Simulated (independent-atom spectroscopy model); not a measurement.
## Co₃P₄O₁₄: X-ray fluorescence

Material: Co₃P₄O₁₄, density 3.266 g/cm³ (from a DFT-relaxed cell). Calculated with the Sherman equation for a thick sample under monochromatic light: primary fluorescence only, ideal detector. Only a fixed set of main lines is modelled (Kα, Kβ; from Sc Lℓ, Lη, Lα, Lβ1-4,6,15, Lγ1-3; from Gd Mα and Mβ, which are rough), and Siegbahn partners within 80 eV are merged at their weighted mean. Lines under 1 keV or 0.3 % are left out.

Input settings:

```yaml
task: "xrf"
elements: ["Co", "P", "O"]
counts: [3, 4, 14]
density: 3.266   # g/cm^3
photon_energy: 22.163   # keV
incidence_angle: 90   # deg
take_off_angle: 30   # deg
```

Conditions: 22.163 keV photons, incidence 90°, take-off 30° from the surface.

```csv
energy (keV),assignment,relative intensity,depth (μm)
6.925,"Co Kα1,2",100.0,25
7.649,"Co Kβ1,3",17.5,33
```

The depth is the 1/e sampling depth of each line in this geometry.

No peak is listed for P, O: its lines are not excited, lie outside the range or fall under the cut.
